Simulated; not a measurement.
# ZnBiO and its competing phases

Level of theory: DFT PBE, scalar-relativistic, plane waves, PAW. All cells share a 420 eV cutoff and Γ-centred k meshes spaced at most about 0.3 Å⁻¹ (about 0.25 or finer for metals, 2π included). No spin polarisation.

Formation energies are uncorrected and refer to the elements' standard structures at the same level (O₂ as a molecule).

These are static total energies at zero pressure. No dispersion correction is applied, so the spacing and binding between layers, chains or molecules are poorly described (ZnBiO P4/mmm). These runs have no spin–orbit coupling, which can matter for Bi. In ZnBiO P4/mmm an odd number of electrons in the primitive cell allows no gap without spin; a larger cell or a magnetic state could open one.

The competitors are the elements and 11 reference phases of this chemical system (from databases or known types, among them Bi13O20, Bi2O3, Bi2O5, Bi3O2, Bi4O7, BiO2, Zn5O12, ZnBi), relaxed at the same level; other known phases may be missing.

The candidate was reached from: TiOF type (P4/mmm).

```cif
data_structure
_symmetry_space_group_name_H-M 'P4/mmm'
_symmetry_Int_Tables_number 123
_cell_length_a 2.9572
_cell_length_b 2.9572
_cell_length_c 7.5852
_cell_angle_alpha 90.000
_cell_angle_beta 90.000
_cell_angle_gamma 90.000
_cell_volume 66.33
loop_
_atom_site_label
_atom_site_type_symbol
_atom_site_symmetry_multiplicity
_atom_site_Wyckoff_symbol
_atom_site_fract_x
_atom_site_fract_y
_atom_site_fract_z
_atom_site_occupancy
Zn1 Zn 1 a 0.00000 0.00000 0.00000 1
Bi1 Bi 1 b 0.00000 0.00000 0.50000 1
O1 O 1 c 0.50000 0.50000 0.00000 1
```

The lowest competing mixture at this composition:

```csv
phase,space group,source,share of atoms,ΔE_f (eV/atom)
Bi,-,element,0.3333,-0.0015
ZnO,P6_3mc (No. 186),COD,0.6667,-1.424
```

The lowest database cell of Bi (-0.0015) lies slightly below the reference, hence the non-zero entry.

Question: What are the hull's energy here, the candidate's formation energy and its margin?

Answer: The hull lies at -0.950 eV/atom, the weighted sum of the last column. The candidate has -0.443 eV/atom, which is 0.51 eV/atom above it. The candidate matches no cell in the subsets of the Crystallography Open Database and the Materials Project at hand. The margin is far too high for a likely synthesis.
